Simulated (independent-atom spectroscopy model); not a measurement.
Calculated: angle-resolved photoelectron peak ratio of a uniform film on a substrate, with effective attenuation lengths from TPP-2M inelastic mean free paths (nominal band gaps) corrected for elastic scattering by the single-scattering albedo, Dirac-Hartree-Slater cross sections, magic-angle geometry in the dipole approximation. Angles are from the surface normal. Film Zr (6.25 g/cm³) on Si (2.33 g/cm³), photon energy 5414.7 eV, peaks Zr 2p3/2 (film) and Si 1s (substrate).

Attenuation lengths: 4.86 nm for the film peak in the film, 5.38 nm for the substrate peak in the film and 6.42 nm in the substrate.

Q: The model is R = R∞·[1 − exp(−d/(L_f cos θ))]/exp(−d/(L_s cos θ)), with L_f and L_s the lengths of the film and substrate peaks in the film, and R∞ = 1.655 the ratio of the two bulk signals. How thick is the film?

```
emission angle (°)  film/substrate ratio
                 0                 0.351
                10                 0.356
                20                 0.375
                30                 0.410
                40                 0.469
                45                 0.513
                50                 0.571
                55                 0.650
```

A: d = 0.95 nm. At normal emission 1 − exp(−d/L_f) = 0.178 and exp(−d/L_s) = 0.838, which gives R ≈ 0.351.
